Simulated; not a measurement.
Sc$_{2}$CTe$_{2}$:
```xyz
5
Lattice="3.4204 0.0000 0.0000 -1.7102 2.9622 0.0000 0.0000 0.0000 40.0000" Properties=species:S:1:pos:R:3 pbc="T T F"
Te     0.0000     1.9748    16.4679
Sc     1.7102     0.9874    18.7878
C      0.0000     0.0000    20.0000
Sc     0.0000     1.9748    21.2122
Te     1.7102     0.9874    23.5321
```
The layer is periodic in x and y and isolated along z.

Relaxed with PBE.

**Question.** All from PBE in a plane-wave PAW code, unless another level is named. Give the highest zone-centre frequency.

**Answer.** 15.63 THz.

**Question.** Give the dynamical stability at Γ.

**Answer.** no clearly imaginary mode.

Space group P-3m1 (M2XT2 MXene (fcc sites)-type). The layer was typed in or built on a layer type; whether it exists free-standing was not checked. The PBE relaxation kept the symmetry of its start. The run is not spin-polarised. As this level gives no gap, phonon frequencies hold no LO–TO term and depend on the k-mesh and smearing (Fermi–Dirac, 0.1 eV here). Spin–orbit coupling is left out wherever it is not named.

Potentials: the later of the program's two PAW sets.
